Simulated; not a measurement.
TiPt3 (Cu3Au type), relaxed and computed with several functionals (plane waves, PAW).

```tsv
functional	a (Å)	ΔH_f (eV/atom)	B₀ by P(V) fit (GPa)
PBEsol	…	…	…
LDA	3.873	-0.90	283
r²SCAN	3.921	-0.92	258
PBE	3.948	-0.86	235
```

Task: Some entries are withheld; supply them.

Result: 
- PBEsol, a (Å): 3.899
- PBEsol, ΔH_f (eV/atom): -0.88
- PBEsol, B₀ by P(V) fit (GPa): 266

All cells were relaxed under the symmetry of their starts (and spin orders); stability against distortions was not tested throughout. Rows with no word on spin ran without spin polarisation. Scalar-relativistic: spin–orbit coupling is off unless named, which matters more the heavier the elements.

Potentials: the later of the program's two PAW sets.

The program is a plane-wave DFT code.

Formation energies count from the lowest solids of the elements computed at the same level, not from gases.
